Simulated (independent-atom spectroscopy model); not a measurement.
Line intensities are computed for a thin foil, without absorption or detector efficiency. Only a fixed set of main lines is modelled (Kα, Kβ; from Sc Lℓ, Lη, Lα, Lβ1-4,6,15, Lγ1-3; from Gd Mα and Mβ, which are rough), and Siegbahn partners within 80 eV are merged at their weighted mean. Lines under 0.5 % are left out. Conditions: 120 keV beam, spectrum up to 20 keV.

Problem. Every element of the compound shows at least one peak. Which elements are present, and in what ratio?

```tsv
energy (keV)	relative intensity
0.525	100.0
1.482	1.4
1.542	0.50
1.694	33.2
1.752	14.2
1.773	52.3
1.823	2.0
1.834	16.5
1.902	1.3
2.166	34.1
2.257	12.2
2.329	2.8
2.367	0.83
7.387	1.3
8.391	27.9
9.525	1.9
9.672	12.3
9.819	2.3
9.960	4.9
11.285	2.3
11.646	1.1
13.375	17.9
14.958	2.8
16.521	4.7
16.615	8.9
18.617	2.3
```

In this model the signal per atom, relative to the largest, is 0.318 for the peak at 0.525, 0.634 for the peak at 1.694, 1.00 for the peak at 1.773, 0.652 for the peak at 2.166.

Solution. RbNbWO₆. Assignments: 0.525 O Kα1,2, 1.482 Rb Lℓ, 1.542 Rb Lη, 1.694 Rb Lα1,2, 1.752 Rb Lβ1, 1.773 W Mα1,2, 1.823 Rb Lβ3,4, 1.834 W Mβ, 1.902 Nb Lℓ, 2.166 Nb Lα1,2, 2.257 Nb Lβ1, 2.329 Nb Lβ3,4, 2.367 Nb Lβ2,15, 7.387 W Lℓ, 8.391 W Lα1,2, 9.525 W Lβ4, 9.672 W Lβ1, 9.819 W Lβ3, 9.960 W Lβ2,15, 11.285 W Lγ1, 11.646 W Lγ2,3, 13.375 Rb Kα1,2, 14.958 Rb Kβ1,3, 16.521 Nb Kα2, 16.615 Nb Kα1, 18.617 Nb Kβ1,3. Intensity over signal per atom gives O 100.0/0.318 ≈ 310, Rb 33.2/0.634 ≈ 52, W 52.3/1.00 ≈ 52, Nb 34.1/0.652 ≈ 52, in the ratio 6 : 1 : 1 : 1.
